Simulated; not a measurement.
According to PBEsol (plane waves, PAW), HfO₂ in the tetragonal phase (P4_2/nmc; Hf on 2a, O on 4d) relaxes to a = 3.567 Å, c = 5.166 Å. Against the elements it lies at -3477 meV/atom, with no fitted shifts.

It is gapped at this level: 4.57 eV (indirect). The valence maximum lies at A and the conduction minimum at Γ. HSE06 on the same cell gives 6.34 eV. Gap from PBEsol with spin–orbit coupling: 4.57 eV. Electrons at the band edge weigh 0.79, 0.79, 0.99 mₑ (principal values).

An equation-of-state fit gives a bulk modulus of 1930 kbar. The relaxed-ion elastic constants in GPa are C11 = 388, C12 = 240, C13 = 73.1, C33 = 321, C44 = 24.1, C66 = 179. The elastic constants imply a Debye temperature near 385 K. Perturbation theory gives ε∞ = 5.35 (xx = yy), 4.85 (zz). Born charges are Hf +5.31, O -2.66 e.

This is a known high-temperature phase of the composition, computed here at zero pressure and temperature. The PBEsol relaxation kept the symmetry of its start; its stability against distortions is not shown here. No spin polarisation was allowed. The references are the lowest solids computed at this level, not always the standard phases (solids in place of the gases). Scalar-relativistic: spin–orbit coupling is off unless named, which matters more the heavier the elements.

Potentials: the later of the program's two PAW sets.
